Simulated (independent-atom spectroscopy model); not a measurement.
## Angle-resolved photoemission from 1.6 nm CuO on Si

Model calculation of the angle-resolved photoelectron peak ratio of a uniform film on a substrate, with effective attenuation lengths from TPP-2M inelastic mean free paths (nominal band gaps) corrected for elastic scattering by the single-scattering albedo, Dirac-Hartree-Slater cross sections, magic-angle geometry in the dipole approximation. Angles are from the surface normal. Film CuO (6.23 g/cm³) on Si (2.33 g/cm³), photon energy 5414.7 eV, peaks Cu 2s (film) and Si 1s (substrate).

Attenuation lengths: 5.51 nm for the film peak in the film, 4.67 nm for the substrate peak in the film and 6.42 nm in the substrate.

The ratio is R = R∞·[1 − exp(−d/(L_f cos θ))]/exp(−d/(L_s cos θ)), with L_f and L_s the first two lengths and R∞ = 0.5909 the ratio of the bulk signals, which holds the third.

| emission angle (°) | film/substrate ratio |
| --- | --- |
| 0 | 0.210 |
| 10 | 0.214 |
| 20 | 0.226 |
| 30 | 0.250 |
| 40 | 0.292 |
| 45 | 0.323 |
| 50 | 0.366 |
| 55 | 0.427 |
